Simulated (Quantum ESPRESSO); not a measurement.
Field gradients of SiO2 from the PAW reconstruction of the field gradient on a scalar-relativistic PBE ground state (a modified build of Quantum ESPRESSO, JTH datasets), 22.5 Ha, k-mesh 5×5×3 through Γ:

```yaml
crystal:
  lattice:
    - [5.01838, 0.00000, 0.00000]
    - [-2.50919, 4.34604, 0.00000]
    - [0.00000, 0.00000, 8.72966]
  atoms:
    - { symbol: Si, position: [0.66667, 0.33333, 0.93547] }
    - { symbol: Si, position: [0.33333, 0.66667, 0.43547] }
    - { symbol: Si, position: [0.66667, 0.33333, 0.56453] }
    - { symbol: Si, position: [0.33333, 0.66667, 0.06453] }
    - { symbol: O, position: [0.00000, 0.40936, 0.00000] }
    - { symbol: O, position: [0.59064, 0.00000, 0.50000] }
    - { symbol: O, position: [0.59064, 0.59064, 0.00000] }
    - { symbol: O, position: [0.00000, 0.59064, 0.50000] }
    - { symbol: O, position: [0.40936, 0.00000, 0.00000] }
    - { symbol: O, position: [0.40936, 0.40936, 0.50000] }
    - { symbol: O, position: [0.66667, 0.33333, 0.75000] }
    - { symbol: O, position: [0.33333, 0.66667, 0.25000] }
```
The cell was made here from a computed Materials Project entry: strained by +2 % along the unique axis and by -1 % across it, atoms relaxed (PBE without dispersion, pw.x of Quantum ESPRESSO, symmetry kept). The parent is SiO2 in P6₃22; whether this form has been observed was not checked. Stability against distortions was not tested.

Vzz is the sum of three terms, each taken along its main axis: the smooth valence density, the ions (nucleus and frozen core) with the augmentation charges of all other spheres, and the all-electron minus smooth density in the atom's own sphere. The split hangs on the datasets.  Cores are frozen. Against all-electron runs on small test molecules, this scheme's |Vzz| missed by −2 to +6 % on O.

| site | smooth valence density | ions and other spheres | own sphere | Vzz (a.u.) |
|---|---|---|---|---|
| O1 (atoms 5, 6, 7, 8, 9, 10) | -0.428 | 0.681 | ? | ? |
| O2 (atoms 11, 12) | -0.508 | 0.788 | ? | ? |

Fill in the missing entries.


- O1 (atoms 5, 6, 7, 8, 9, 10), own sphere: 0.723
- O1 (atoms 5, 6, 7, 8, 9, 10), Vzz (a.u.): 0.976
- O2 (atoms 11, 12), own sphere: 0.798
- O2 (atoms 11, 12), Vzz (a.u.): 1.078
